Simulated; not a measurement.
Input:

NbN (rock salt)

```yaml
crystal:
  lattice:
    - [0.00000, 2.21063, 2.21063]
    - [2.21063, 0.00000, 2.21063]
    - [2.21063, 2.21063, 0.00000]
  atoms:
    - { symbol: N, position: [0.00000, 0.00000, 0.00000] }
    - { symbol: Nb, position: [0.50000, 0.50000, 0.50000] }
```

Scan: atom 1 (N, nearest neighbour Nb at 2.211 Å; its periodic images, 3.1 Å or more away, move with it) is displaced along Cartesian z, direction (0.000, 0.000, 1.000) in Cartesian axes, by s. The other atoms stay.

Level of theory: PBE (plane waves to 420 eV, PAW, scalar-relativistic). k mesh 15×15×15 (Γ-centred), Fermi-Dirac smearing 0.05 eV. Energies are smeared free energies. Left out: 4 of 11 points, with atoms too close for the PAW data. With partly filled bands, energies and forces of such displacements shift with the k mesh and the smearing. NbN is run without spin polarisation. NbN was relaxed with its symmetry unable to fall. This is a high-temperature form of NbN. ΔE is measured from the undisplaced structure.

The scan covers s from -0.396 to 0.396 Å in 7 points.

Problem. Is the energy the same for equal positive and negative displacements?

Solution. Even: the same for both signs. With its periodic images moving along, the atom's site symmetry in this cell is m-3m.

Problem. What is the energy change at s = 0.396 Å?

Solution. 787 meV/cell.

Problem. What force acts on the atom along the line at s = -0.396 Å?

Solution. 5.38 eV/Å.

Problem. What is the force constant k = d²E/ds² of this move at s = 0?

Solution. 7.09 eV/Å².

Problem. With two atoms in the cell this is the zone-centre optical mode. What wavenumber follows?

Solution. 398 cm⁻¹.

(For displaced atoms, the force is minus the slope of the energy, and its curvature is a force constant, which sets phonon frequencies.)
